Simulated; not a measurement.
Input file for the program:

Input:
```yaml
crystal:
  lattice:
    - [-2.6063431882, 2.6063431882, 2.6063431882]
    - [2.6063431882, -2.6063431882, 2.6063431882]
    - [2.6063431882, 2.6063431882, -2.6063431882]
  atoms:
    - { symbol: K, position: [0.0, 0.0, 0.0] }
kpoints:
  mp_grid: { grid: [11, 11, 11] }
  band_path:
    path:
      - [[0.0, 0.0, 0.0], [0.5, -0.5, 0.5], [0.0, 0.0, 0.5], [0.0, 0.0, 0.0], [0.25, 0.25, 0.25], [0.5, -0.5, 0.5]]  # Γ-H-N-Γ-P-H
      - [[0.25, 0.25, 0.25], [0.0, 0.0, 0.5]]  # P-N
    npoints: 18
basis: { xc_grid: 2 }
hamiltonian:
  xc: pbesol
  pseudopotentials: { paw: { folder: ./paw }, kind: paw }
scf:
  n_extra_bands: 8
  convergence: { dr2_threshold: 0.0000000001 }
  occupations: { method: gaussian, width: 0.1 }
checkpoint: { write: metal.run }
output:
  forces: true
  stress: true
  eigenvalues: true
  cutoff_correction: 700 eV
  dos:
    e_range: [-15.0, 12.0]
    de: 0.05
    nscf_kmesh: { grid: [17, 17, 17] }
    projected: { site_lists: { cell: [K] } }
```

Output (shortened):

```
Pseudopotential: K, paw, valence charge 9
Functional definition: PBEsol
Crystal: 1 atoms, lattice volume = 70.820 Å³
Basis set: ecut = 420 eV, 1409 PW (Γ), exchange–correlation on 64×64×64 points (8 copies of the dense FFT grid, shifted against one another)
Bands: 13, of which v1, the nominal top of the filled ones, is band 5 counted from 1 (4 counted from 0)
Symmetry: 48 space group operations
Space group: Im-3m (ITA 229), of the structure as read, at distance tolerance 4.1e-5 Å
k-points: 56 of 1331
SCF iter   1: F=—  HF=-1516.041034 eV  |F-HF|=—  |Δ(HF+E_count)|=         —  Δρ=4.22e-3  dr2=2.53e-2  ethr=3.10e-3  ⟨swp⟩=5.9  Hψ=4820  notcnv=0
preconditioner: auto → none
SCF iter   2: F=—  HF=-1516.032232 eV  |F-HF|=—  |Δ(HF+E_count)|=   8.80e-3  Δρ=1.29e-3  dr2=2.37e-3  ethr=2.81e-4  ⟨swp⟩=2.9  Hψ=1603  notcnv=0  defer=169
SCF iter   3: F=—  HF=-1516.032269 eV  |F-HF|=—  |Δ(HF+E_count)|=   3.60e-5  Δρ=4.67e-4  dr2=2.56e-4  ethr=2.63e-5  ⟨swp⟩=1.0  Hψ=554  notcnv=0  defer=169
SCF iter   4: F=—  HF=-1516.032338 eV  |F-HF|=—  |Δ(HF+E_count)|=   6.94e-5  Δρ=5.51e-5  dr2=1.30e-6  ethr=2.84e-6  ⟨swp⟩=2.0  Hψ=746  notcnv=0  defer=169
SCF iter   5: F=—  HF=-1516.032338 eV  |F-HF|=—  |Δ(HF+E_count)|=   1.25e-7  Δρ=1.07e-5  dr2=6.74e-8  ethr=1.44e-8  ⟨swp⟩=2.6  Hψ=790  notcnv=0  defer=169
SCF iter   6: F=—  HF=-1516.032338 eV  |F-HF|=—  |Δ(HF+E_count)|=   3.11e-8  Δρ=1.64e-6  dr2=1.00e-9  ethr=7.49e-10  ⟨swp⟩=2.4  Hψ=763  notcnv=0  defer=169
SCF iter   7: F=-1516.032338 eV  HF=-1516.032338 eV  |F-HF|=4.55e-13  |Δ(HF+E_count)|=  4.15e-10  Δρ=3.57e-8  dr2=5.18e-13  ethr=1.11e-12  ⟨swp⟩=8.3  Hψ=3681  notcnv=0
SCF 1 converged in 7 iterations: F = -1516.032338 eV  dr2 = 5.18e-13
NSCF: frozen V_eff on 110 k-points
NSCF: frozen V_eff on 165 k-points
SCF converged after 7 iterations
Free energy (F): -1516.032338 eV
Harris-Foulkes:  -1516.032338 eV  (|F-HF|=4.55e-13)
Internal energy: -1516.029386 eV  (E = F + TS)
E sigma→0 (E₀):  -1516.030862 eV
Entropy (-TS):   -0.002952 eV (-2.952 meV/atom)
Estimated correction to a cutoff of 700 eV: -0.000031 eV
Fermi energy:    1.890620 eV
--- Per-component energies (eV) ---
  E_band       = -141.056699
  E_kinetic    = 252.577099
  E_local      = -746.935309  (includes V_loc(G=0)·N_el)
  E_nonlocal   = 13.945912
  E_hartree    = 265.714713
  E_xc         = -132.183684
  E_vxc        = -162.114482  (∫ρ·V_xc dr)
  E_paw        = -762.105339  (= ΣΔE_a)
  E_vpaw       = -29.959358  (= ΣTr[D̂ρ^β])
  E_aug_tail   = -0.000004  (compensation charges beyond the density's cutoff)
  E_ewald      = -407.150659
  E_core_change = 0.107885  (= ΣΔE_core)
  E_smearing   = -0.002952  (= −TS)
  E_closure    = 0.000000  (closes the sum)
  Σ components = -1516.032338   (vs F -1516.032338, Δ=0.00e0)
  [band-id]    e_kinetic+e_local+e_nonlocal+2·e_hartree+e_vxc+e_vpaw+e_augmentation_tail = -141.056716   (vs E_band -141.056699, Δ=-1.68e-5)
--- Forces (eV/Å), atoms counted from 1 ---
  atom   1  K      0.00000000     0.00000000     0.00000000
  max |Σ_I F_I| component: 0.0 eV/Å
--- Stress (GPa, compression-positive) ---
        0.000413       0.000000       0.000000
        0.000000       0.000413       0.000000
        0.000000       0.000000       0.000413
  P = ⅓ Tr σ = 0.0004 GPa (0.004 kbar)
--- Band table (eV; the first three rows and the last of 56) ---
  k-point 0: bands = ["-30.1046", "-13.6144", "-13.6144", "-13.6144", "-0.3473", "6.1887", "6.1887", "6.1887", "7.1196", "7.1196", "9.9519", "9.9519", "9.9519"]
  k-point 1: bands = ["-30.1042", "-13.6207", "-13.6165", "-13.6144", "-0.2413", "6.0303", "6.0538", "6.2736", "6.9428", "7.0935", "10.0734", "10.2108", "10.2946"]
  k-point 2: bands = ["-30.1031", "-13.6377", "-13.6221", "-13.6144", "0.0706", "5.4325", "5.7497", "6.5251", "6.8771", "7.0600", "10.0044", "10.0323", "10.8641"]
  k-point 55: bands = ["-30.0958", "-13.6706", "-13.6696", "-13.6696", "3.4006", "3.5639", "5.4025", "5.4140", "5.4140", "7.8628", "8.2010", "8.3348", "8.3348"]
```

Cost: roughly 10 core-seconds on shared cores.

The cell was relaxed with PBEsol under the symmetry of its start.

Potentials: the earlier of the program's two PAW sets. The files were generated under PBE; for other functionals the program regenerates the frozen cores, and for LDA and PBEsol the local potential too.

The program is a plane-wave DFT code.
